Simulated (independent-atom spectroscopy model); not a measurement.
Model calculation of the angle-resolved photoelectron peak ratio of a uniform film on a substrate, with effective attenuation lengths from TPP-2M inelastic mean free paths (nominal band gaps) corrected for elastic scattering by the single-scattering albedo, Dirac-Hartree-Slater cross sections, magic-angle geometry in the dipole approximation. Angles are from the surface normal. Film ZrN (6.82 g/cm³) on SiC (3.21 g/cm³), photon energy 1486.7 eV, peaks Zr 3p3/2 (film) and C 1s (substrate).

Attenuation lengths: 1.67 nm for the film peak in the film, 1.73 nm for the substrate peak in the film and 2.32 nm in the substrate.

Task: The model is R = R∞·[1 − exp(−d/(L_f cos θ))]/exp(−d/(L_s cos θ)), with L_f and L_s the lengths of the film and substrate peaks in the film, and R∞ = 3.031 the ratio of the two bulk signals. How thick is the film?

| emission angle (°) | film/substrate ratio |
| --- | --- |
| 0 | 0.745 |
| 10 | 0.757 |
| 20 | 0.798 |
| 30 | 0.874 |
| 40 | 1.00 |
| 45 | 1.10 |
| 50 | 1.23 |
| 55 | 1.41 |

Result: d = 0.37 nm. At normal emission 1 − exp(−d/L_f) = 0.198 and exp(−d/L_s) = 0.807, which gives R ≈ 0.745.
